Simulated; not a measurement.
NiAs-type RaS

The computed numbers are results of PBEsol, scalar-relativistic (no spin polarisation) in a plane-wave PAW code at 600 eV, 6×6×4 k-mesh, Gaussian smearing of 0.05 eV; PAW files: the program's generated set soft_2.

```xyz
4
Lattice="4.4977 0.0000 0.0000 -2.2488 3.8951 0.0000 0.0000 0.0000 7.9144" Properties=species:S:1:pos:R:3 pbc="T T T"
Ra    0.0000    0.0000    0.0000
Ra    0.0000    0.0000    3.9572
S     0.0000    2.5967    1.9786
S     2.2488    1.2984    5.9358
```

This is a trial structure: the heavier alkaline earths' oxides and chalcogenides take the rock-salt structure.

The cell is relaxed to zero pressure at this level.

Path: Γ–M–K–Γ–A–L–H–A | L–M | H–K, with Γ = (0.000, 0.000, 0.000), M = (0.500, 0.000, 0.000), K = (0.333, 0.333, 0.000), A = (0.000, 0.000, 0.500), L = (0.500, 0.000, 0.500), H = (0.333, 0.333, 0.500) in reciprocal vectors of the calculation's cell.

Question: Is it a metal or an insulator, and if it has a gap, where are the band edges on this path?

Answer: An insulator with a gap of 2.27 eV on the path, the valence band topping at K and the conduction band bottoming at Γ; the smallest direct gap is 2.46 eV.

Levels between -3 and 5 eV from the Fermi level at the path's named points:
| point | below E_F (eV) | above E_F (eV) |
| --- | --- | --- |
| Γ | -2.18 -2.18 -1.45 -1.35 -1.35 | 1.13 1.71 3.14 3.14 3.31 3.31 3.91 4.98 |
| M | -2.65 -2.30 -1.58 -1.38 -1.32 | 1.15 2.74 4.33 4.61 4.83 |
| K | -2.80 -2.39 -2.39 -1.96 -1.96 -1.14 | 2.99 2.99 3.06 4.20 4.20 4.59 |
| A | -2.59 -2.59 -1.80 -1.80 -1.80 -1.80 | 2.73 2.73 3.41 3.41 3.78 3.78 3.78 3.78 4.99 4.99 4.99 4.99 |
| L | -2.48 -2.48 -1.99 -1.99 -1.83 -1.83 | 2.23 2.23 4.29 4.29 |
| H | -2.62 -2.62 -1.90 -1.90 -1.74 -1.74 | 3.26 3.26 3.75 3.75 4.48 4.48 |

Formal charges Ra²⁺, S²⁻ balance and leave closed shells on every ion, so a band insulator is expected, and the gap is 2.27 eV.

It ran for 12 s on 4 threads of Intel(R) Xeon(R) Platinum 8375C CPU @ 2.90GHz (Ice Lake), with other jobs on the host, peak memory 1.2 GiB.

Kohn–Sham gaps of semilocal functionals lie under measured ones, often by a third or more. These numbers lack spin–orbit coupling.
